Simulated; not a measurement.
**TaGe₃ and its competing phases**

Computed with an electronic-structure code, DFT PBE, scalar-relativistic, plane waves, PAW. All cells share a 420 eV cutoff and Γ-centred k meshes spaced at most about 0.3 Å⁻¹ (about 0.25 or finer for metals, 2π included). No spin polarisation.

The zero of energy is the elements' standard structures at the same level; no fitted shifts are applied.

These are static total energies at zero pressure. These runs have no spin–orbit coupling, which can matter for Ta.

The competitors are the elements and 3 reference phases of this chemical system (from databases or known types: Ta3Ge, Ta5Ge3, TaGe2), relaxed at the same level; other known phases may be missing.

The candidate was reached from: Nb3Rh type (Pm-3n).

```cif
data_structure
_symmetry_space_group_name_H-M 'Pm-3n'
_symmetry_Int_Tables_number 223
_cell_length_a 5.1789
_cell_length_b 5.1789
_cell_length_c 5.1789
_cell_angle_alpha 90.000
_cell_angle_beta 90.000
_cell_angle_gamma 90.000
_cell_volume 138.90
loop_
_atom_site_label
_atom_site_type_symbol
_atom_site_symmetry_multiplicity
_atom_site_Wyckoff_symbol
_atom_site_fract_x
_atom_site_fract_y
_atom_site_fract_z
_atom_site_occupancy
Ta1 Ta 2 a 0.00000 0.00000 0.00000 1
Ge1 Ge 6 c 0.25000 0.00000 0.50000 1
```

The lowest competing mixture at this composition:

```tsv
phase	space group	source	share of atoms	ΔE_f (eV/atom)
Ge	-	element	0.2500	-0.0032
TaGe2	P6_222 (No. 180)	COD	0.7500	-0.222
```

The lowest database cell of Ge (-0.0032) lies slightly below the reference, hence the non-zero entry.

Question: What are the hull's energy here, the candidate's formation energy and its margin?

Answer: The hull lies at -0.167 eV/atom, the weighted sum of the last column. The candidate has 0.236 eV/atom, which is 0.40 eV/atom above it. The candidate matches no cell in the subsets of the Crystallography Open Database and the Materials Project at hand. A phase this far over the hull is unlikely to be made. It has the A15 type. It holds Ge–Ge chains (shortest 2.59 Å).
